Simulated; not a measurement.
HfS$_{3}$:
```yaml
crystal:
  lattice:
    - [5.14200, 0.00000, 0.00000]
    - [0.00000, 3.60939, 0.00000]
    - [-1.19534, 0.00000, 9.14647]
  atoms:
    - { symbol: Hf, position: [0.28501, 0.75000, 0.65082] }
    - { symbol: Hf, position: [0.71499, 0.25000, 0.34918] }
    - { symbol: S, position: [0.87711, 0.75000, 0.17913] }
    - { symbol: S, position: [0.12289, 0.25000, 0.82087] }
    - { symbol: S, position: [0.23796, 0.25000, 0.44833] }
    - { symbol: S, position: [0.76204, 0.75000, 0.55167] }
    - { symbol: S, position: [0.52690, 0.25000, 0.82064] }
    - { symbol: S, position: [0.47310, 0.75000, 0.17936] }
```

This is the r²SCAN-relaxed structure. x, y and z are the axes in which the lattice vectors are written.

Task: All from r²SCAN (plane waves, PAW), unless another level is named. Estimate the formation energy from the elements (no fitted shifts).

Result: -1.37 eV/atom.

Task: Next, the smallest direct gap on the standard path?

Result: 1.51 eV.

Task: Predict the conduction-band minimum.

Result: at B (k = 0.000, 0.000, 0.500).

Space group P2_1/m. The workflow started from a Materials Project entry (that database holds measured and hypothetical structures alike); the Crystallography Open Database copy checked does not list it. Whether it is the stable phase at ambient conditions was not checked. The cell was relaxed with r²SCAN under the symmetry of its start; whether a distortion lowers the energy is not shown. The run is not spin-polarised. A crystal of weakly bound layers computed without a dispersion correction: the cell and the soft elastic constants depend strongly on that. The references are the lowest solids computed at this level, not always the standard phases. Spin–orbit coupling is left out wherever it is not named.

Potentials: the earlier of the program's two PAW sets.
